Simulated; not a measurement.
LaB2:
```cif
data_B2La
_chemical_formula_sum 'La1 B2'
_space_group_name_H-M_alt 'P 1'
_space_group_IT_number 1
_cell_length_a 4.44873
_cell_length_b 4.44873
_cell_length_c 4.44873
_cell_angle_alpha 126.930
_cell_angle_beta 126.930
_cell_angle_gamma 78.365
loop_
_space_group_symop_operation_xyz
  'x, y, z'
loop_
_atom_site_label
_atom_site_type_symbol
_atom_site_fract_x
_atom_site_fract_y
_atom_site_fract_z
_atom_site_occupancy
La1 La 0.00000 0.00000 0.00000 1
B1 B 0.38776 0.38776 0.00000 1
B2 B 0.61224 0.61224 0.00000 1
```

Relaxed with PBEsol.

Question: Decompose the optical modes at the zone centre into irreducible representations, and say which are infrared and Raman allowed.

Answer: Point group 4/mmm: Γ_opt = A1g + A2u + Eg + Eu. Infrared: A2u, Eu. Raman: A1g, Eg.

Question: Assign frequencies (DFPT, PBEsol in a plane-wave PAW code).

Answer: Eg 148, Eu 224, A2u 335, A1g 1070 cm⁻¹.

Space group I4/mmm (MoSi2 or CaC2 type). The start of the workflow was typed in or built on a structure type; neither database checked (COD, Materials Project) lists it. Its standing as an ambient phase is unchecked. Symmetry was held in the PBEsol relaxation; its stability against distortions is not shown here. Its formation energy is positive at this level, so the cell may be metastable or incomplete. As this level gives no gap, phonon frequencies hold no LO–TO term and depend on the k-mesh and smearing (Fermi–Dirac, 0.1 eV here). Spin–orbit coupling is left out wherever it is not named.

Potentials: the earlier of the program's two PAW sets. The files were generated under PBE; for other functionals the program regenerates the frozen cores, and for LDA and PBEsol the local potential too.
